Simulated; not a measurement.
**CsCl-type RaSi**

The computed numbers are results of r²SCAN, scalar-relativistic (no spin polarisation) in a plane-wave PAW code at 600 eV, 8×8×8 k-mesh, Gaussian smearing of 0.05 eV. The datasets are the program's generated set soft_2.

```xyz
2
Lattice="4.1376 0.0000 0.0000 0.0000 4.1376 0.0000 0.0000 0.0000 4.1376" Properties=species:S:1:pos:R:3 pbc="T T T"
Ra    0.0000    0.0000    0.0000
Si    2.0688    2.0688    2.0688
```

The structure was built from a prototype; whether the compound forms in it isn't claimed.

Cell and atoms are those of this level's equilibrium.

The cell has space group Pm-3m (read at 0.01 Å). In it the stress is 0.00, 0.00, 0.00, 0.00, 0.00, 0.00 GPa and the largest force component 0.000 eV/Å. Each change below starts from this cell, without further relaxation. Stress is in GPa, positive in compression, in the order xx, yy, zz, yz, xz, xy; energies are counted from the cell above and are free energies with the smearing's entropy, which match forces and stress in a metal.

Problem. What happens when atom 1 (Ra) is moved by 0.20 Å along x?

Solution. The energy changes by 41.6 meV per cell, and the force on it along the shift is -0.415 eV/Å (−F/u = 2.08 eV/Å²). Stress: 0.20, 0.27, 0.27, 0.00, 0.00, 0.00.
```
atom  Fx (eV/Å)     Fy     Fz
 Ra1     -0.415  0.000  0.000
 Si2      0.415  0.000  0.000
```
In a harmonic crystal the energy would rise by −½F·u = ½ × 2.08 × 0.20² eV = 41.5 meV, which matches.

Problem. A single strain component, atoms carried along, gave the stress 0.01, 0.04, 0.04, -0.81, 0.00, 0.00. Which component, and about how large?

Solution. An engineering strain of 3 % in yz; the energy changes by 5.4 meV per cell.

Problem. All atoms and the cell are disturbed at random:
```
CELL_PARAMETERS angstrom
4.11708 -0.02707 -0.00580
-0.02707 4.22001 -0.01165
-0.00580 -0.01165 4.12692
ATOMIC_POSITIONS crystal
Ra 0.06246 0.96786 0.03568
Si 0.43754 0.53214 0.46432
```
Give the energy change, the stress and the forces.

Solution. 491.6 meV per cell; stress 1.84, 2.77, 2.49, -1.22, 2.26, -1.85 GPa.
| atom | Fx (eV/Å) | Fy | Fz |
| --- | --- | --- | --- |
| Ra1 | -1.202 | 0.735 | -0.863 |
| Si2 | 1.202 | -0.735 | 0.863 |

These numbers lack spin–orbit coupling.

Time and hardware: 4 timed runs behind this (r2SCAN single point; inputs of 2 atoms) took 19 to 72 s of wall time each, on 2 threads (processor not recorded). The program was a development build.
